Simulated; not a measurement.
AlIr:
```
CELL_PARAMETERS angstrom
      0.00000     2.49955     2.49955
      2.49955     0.00000     2.49955
      2.49955     2.49955     0.00000
ATOMIC_POSITIONS crystal
  Ir 0.00000 0.00000 0.00000
  Al 0.50000 0.50000 0.50000
```

Relaxed with PBEsol. Special points in fractions of this cell's reciprocal vectors: Γ (0.000, 0.000, 0.000); X (0.500, 0.000, 0.500); U (0.625, 0.250, 0.625); K (0.375, 0.375, 0.750); L (0.500, 0.500, 0.500); W (0.500, 0.250, 0.750).

List the band energies nearest the Fermi level at these points for PBEsol with spin–orbit coupling (plane waves, PAW).

In eV from the Fermi level; about four levels below and three above (degenerate sets whole), none deeper than 8.9 eV; points with the same levels are listed once.

```
k                    below                          above
-  -----------------------  -----------------------------
Γ  -2.07 -2.07 -2.07 -2.07  5.74 5.74 6.41 6.41 6.41 6.41
X  -0.84 -0.84 -0.10 -0.10            0.43 0.43 1.67 1.67
U  -1.03 -1.03 -0.68 -0.68            0.88 0.88 1.81 1.81
L  -1.13 -1.13 -0.75 -0.75            0.35 0.35 6.73 6.73
W  -0.51 -0.51 -0.43 -0.43            1.07 1.07 1.32 1.32
```

Space group Fm-3m (rock salt). The start of the workflow was typed in or built on a structure type; neither database checked (COD, Materials Project) lists it. Its standing as an ambient phase is unchecked. The cell was relaxed with PBEsol under the symmetry of its start. At this level the phase is mechanically unstable. No spin polarisation was allowed.

Potentials: the earlier of the program's two PAW sets. The files were generated under PBE; for other functionals the program regenerates the frozen cores, and for LDA and PBEsol the local potential too.
